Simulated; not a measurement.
GaAs:
```cif
data_As6Ga6
_chemical_formula_sum 'Ga6 As6'
_space_group_name_H-M_alt 'P 1'
_space_group_IT_number 1
_cell_length_a 4.05792
_cell_length_b 4.05792
_cell_length_c 19.93640
_cell_angle_alpha 90.000
_cell_angle_beta 90.000
_cell_angle_gamma 120.000
loop_
_space_group_symop_operation_xyz
  'x, y, z'
loop_
_atom_site_label
_atom_site_type_symbol
_atom_site_fract_x
_atom_site_fract_y
_atom_site_fract_z
_atom_site_occupancy
Ga1 Ga 0.00000 0.00000 0.99993 1
Ga2 Ga 0.00000 0.00000 0.49993 1
Ga3 Ga 0.66667 0.33333 0.83278 1
Ga4 Ga 0.33333 0.66667 0.33278 1
Ga5 Ga 0.66667 0.33333 0.16652 1
Ga6 Ga 0.33333 0.66667 0.66652 1
As1 As 0.00000 0.00000 0.87450 1
As2 As 0.00000 0.00000 0.37450 1
As3 As 0.66667 0.33333 0.70813 1
As4 As 0.33333 0.66667 0.20813 1
As5 As 0.66667 0.33333 0.04185 1
As6 As 0.33333 0.66667 0.54185 1
```

Relaxed with DFT-PBE with PAW potentials. Indices refer to the conventional cell of P6_3mc, a = b = 4.0579 Å, c = 19.9364 Å, α = β = 90.00°, γ = 120.00°.

Q: Simulate the powder diffraction pattern (Fe Kα, λ = 1.93735 Å; lines above 1 %) up to 2θ = 90°.

A: Simulated powder pattern, Fe Kα, λ = 1.93735 Å (kinematic, ideal powder, no thermal factors, no anomalous dispersion; the 30 strongest lines at most, above 1 %, up to 2θ = 90°):

```tsv
2θ (°)	d (Å)	I/Imax (%)	hkl
32.51	3.461	64	(1 0 -1 1)
33.90	3.323	67	(0006)
33.99	3.314	100	(1 0 -1 2)
36.34	3.107	33	(1 0 -1 3)
43.11	2.636	5.1	(1 0 -1 5)
51.93	2.213	17	(1 0 -1 7)
56.92	2.033	48	(1 0 -1 8)
57.03	2.029	95	(1 1 -2 0)
62.25	1.874	42	(1 0 -1 9)
67.20	1.750	8.3	(2 0 -2 1)
67.92	1.734	14	(1 0 -1 10)
68.03	1.732	57	(1 1 -2 6)
68.08	1.730	14	(2 0 -2 2)
69.53	1.699	5.3	(2 0 -2 3)
73.94	1.611	1.2	(1 0 -1 11)
74.09	1.608	1.1	(2 0 -2 5)
80.75	1.495	5.0	(2 0 -2 7)
84.84	1.436	16	(2 0 -2 8)
89.44	1.377	17	(2 0 -2 9)
```

The cell is a constructed one: a structure type filled with these elements; the Crystallography Open Database copy checked does not list it. It is not the phase usual at ambient conditions (space group No. 216). Symmetry was held in the PBE relaxation; its stability against distortions is not shown here.

Potentials: the later of the program's two PAW sets.
